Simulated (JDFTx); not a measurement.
System: ZnPd(001) (P4/mmm bulk; lattice of mp-1652, not re-optimised at this level), 1x1 cell of 5 atoms in 5 planes (Pd outermost, slab composition Zn2Pd3), area 8.36 Å² a face, 6.6 Å between the outermost planes in a cell 22.7 Å high; k mesh 8×8×1, Fermi width 0.01 Ha, no spin polarisation. Whether this polymorph is the ambient one wasn't checked.

Profiles through the double layer of this slab, charged, in linear PCM (GLSSA13), water, 1 M KCl; PBE, GBRV ultrasoft potentials, plane waves to 20/100 Ha, a modified build of JDFTx. z is the height above the outermost atoms, φ the plane-averaged electrostatic potential energy of an electron (zero in the bulk liquid), ρ_b the bound charge of solvent and ions, s the cavity shape function (0 in the solid, 1 in the liquid).

| z (Å) | n (e/Å³) | s | φ (eV) | ρ_b (10⁻³ e/Å³) |
|---|---|---|---|---|
| 0.88 | 0.2069 | 0.00 | -2.727 | -0.01 |
| 1.34 | 0.0452 | 0.00 | -1.153 | -1.08 |
| 1.80 | 0.0118 | 0.01 | -0.199 | -7.18 |
| 2.27 | 0.0033 | 0.33 | -0.029 | -0.52 |
| 2.73 | 0.0010 | 0.94 | -0.021 | 1.00 |
| 3.19 | 0.0003 | 1.00 | -0.018 | 0.34 |
| 3.66 | 0.0001 | 1.00 | -0.015 | 0.10 |
| 4.12 | 0.0000 | 1.00 | -0.013 | 0.03 |
| 4.58 | 0.0000 | 1.00 | -0.011 | 0.00 |
| 5.05 | 0.0000 | 1.00 | -0.010 | 0.00 |
| 5.51 | 0.0000 | 1.00 | -0.008 | 0.00 |
| 5.97 | 0.0000 | 1.00 | -0.007 | 0.00 |
| 6.44 | 0.0000 | 1.00 | -0.006 | 0.00 |
| 6.90 | 0.0000 | 1.00 | -0.005 | 0.00 |
| 7.36 | 0.0000 | 1.00 | -0.005 | 0.00 |
| 7.83 | 0.0000 | 1.00 | -0.004 | 0.00 |

Is the electrode positively or negatively charged, and roughly by how much?

Positively: σ = 5.4 μC/cm² per face. The liquid's bound charge is of the opposite sign overall, and far from the surface φ decays with the screening length (3.0 Å).
